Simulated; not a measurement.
NbN in space group P-6m2 (No. 187; Nb on 1f, N on 1c), DFT-PBE with PAW potentials, all energies at zero smearing, with the estimated change up to a 700 eV cutoff added, with one set of potentials and settings (totals compare only within such a set). Cell of 2 atoms (1 Nb, 1 N): -4938.569 eV.

| element | reference phase | E (eV/atom) |
|---|---|---|
| Nb | Im-3m, 1 atoms in the cell | -4552.2836 |
| N | Pa-3, 8 atoms in the cell | -384.0325 |

Formation energy per atom, worked out: (-4938.569 − 1×(-4552.2836) − 1×(-384.0325))/2 = -1.126 eV/atom (-109 kJ per mol of atoms), at 0 K, without zero-point energy or fitted corrections.

The workflow started from a Materials Project entry (that database holds measured and hypothetical structures alike); the Crystallography Open Database files this formula in space group No. 187, but the cells were not matched. It is not the phase usual at ambient conditions (space group No. 225). Symmetry was held in the PBE relaxation; of distortions, only those at the zone centre were tested. No spin polarisation was allowed. The references are the lowest solids computed at this level, not always the standard phases (solids in place of the gases).

Potentials: the later of the program's two PAW sets.
